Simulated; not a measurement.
Is this Ru3Rh structure a true minimum?

It was reached by relaxing an invented guess, and it needn't be the stable form of this composition.

These are results of DFT PBE, scalar-relativistic, plane waves, PAW, not measurements. Cutoff 420 eV; k points 12×12×18 on the computed 4-atom cell (Γ-centred); Gaussian smearing, width 0.10 eV; no spin polarisation.

The cell below (4 atoms, space group P6/mmm (No. 191)) is relaxed within its symmetry.

```cif
data_structure
_symmetry_space_group_name_H-M 'P 1'
_symmetry_Int_Tables_number 1
_cell_length_a 5.3006
_cell_length_b 5.3006
_cell_length_c 2.4794
_cell_angle_alpha 90.000
_cell_angle_beta 90.000
_cell_angle_gamma 120.000
_cell_volume 60.33
loop_
_atom_site_label
_atom_site_type_symbol
_atom_site_fract_x
_atom_site_fract_y
_atom_site_fract_z
_atom_site_occupancy
Ru1 Ru 0.50000 0.00000 0.00000 1
Ru2 Ru 0.00000 0.50000 0.00000 1
Ru3 Ru 0.50000 0.50000 0.00000 1
Rh1 Rh 0.00000 0.00000 0.00000 1
```

For the test a repeat of it with 8 atoms (edges 2.48, 5.30, 9.18 Å) was strained at random (σ = 1.5 % a component), the atoms were moved at random (σ = 0.05 Å), and all was relaxed again on a coarse 8×4×4 mesh (in the run’s order of axes) with 0.20 eV smearing, with no symmetry imposed.

Question: Is the structure stable against such a distortion?

Answer: It doesn't return. The energy falls by 657 meV/atom on that mesh, the volume changes by -8.2 %, and the end has space group Cmmm (No. 65) at a loose tolerance. Relaxed again on a 10×10×18 mesh with 0.10 eV smearing, the new structure lies 669 meV/atom below the first (mesh in the axes of the run's cell; the cell below is made exact in the group named). Space group Cmmm (No. 65), orthorhombic, a = 5.391 Å, b = 7.643 Å, c = 2.691 Å. Around Ru on a site of symmetry 2/m lie 8 Ru at 2.69–2.70 Å and 4 Rh at 2.70 Å; Ru on a site of symmetry mmm has 10 Ru at 2.69–2.70 Å and 2 Rh at 2.70 Å; around Rh lie 2 Rh at 2.69 Å and 10 Ru at 2.70 Å.

```
CELL_PARAMETERS angstrom
2.69548 -3.82165 0.00000
2.69548 3.82165 0.00000
0.00000 0.00000 2.69074
ATOMIC_POSITIONS crystal
Ru 0.50000 0.00000 0.50000
Ru 0.00000 0.00000 0.00000
Ru 0.00000 0.50000 0.50000
Rh 0.50000 0.50000 0.00000
```

Wall time of the runs, where recorded: PBE single point (8 atoms), 15 s; PBE cell relaxation (3 runs, 4 to 8 atoms), 2 to 9.1 min each. They ran on one thread of Intel Xeon at 2.7 GHz. Launch command: `dft run input.yaml --threads 1 --pin off --max-ram 2560MiB --backend cpu --events-out ev --progress --plain --runs-dir out`. Each time covers all that its run computed. The hosts were shared, and the program was a development build.
